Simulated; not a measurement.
CdS (rock salt, Fm-3m), DFT-PBE with PAW potentials. The conduction-band minimum lies at X, with 3 equivalent valleys. Second derivatives d²E/dk² of the lowest band at one valley (eV·Å²), along Cartesian directions:

```
direction  d²E/dk²
---------  -------
[100]        19.45
[010]        44.50
[001]        44.50
[110]        31.98
[101]        31.98
[011]        44.47
```

### Question
Find the principal effective masses, the density-of-states mass and the conductivity mass.

### Answer
Off-diagonal terms follow from H_xy = H[110] − (H_xx + H_yy)/2, and m*/mₑ = 7.620 eV·Å² over each eigenvalue: 0.17, 0.17, 0.39. One valley's DOS mass (m₁m₂m₃)^(1/3) = 0.23, conductivity mass 3/(Σ 1/mᵢ) = 0.21 mₑ.

### Question
What effective density of states Nc follows at 300 K for parabolic valleys?

### Answer
Nc = 2.509e19 × 3 × (0.23)^(3/2) ≈ 8.3e18 cm⁻³.

This is a known high-pressure phase of the composition, computed here at zero pressure and temperature. Symmetry was held in the PBE relaxation; its stability against distortions is not shown here. Spin–orbit coupling is left out wherever it is not named.

Potentials: the later of the program's two PAW sets.

Edges and masses are those of Kohn–Sham bands, whose gap is no quasiparticle gap.
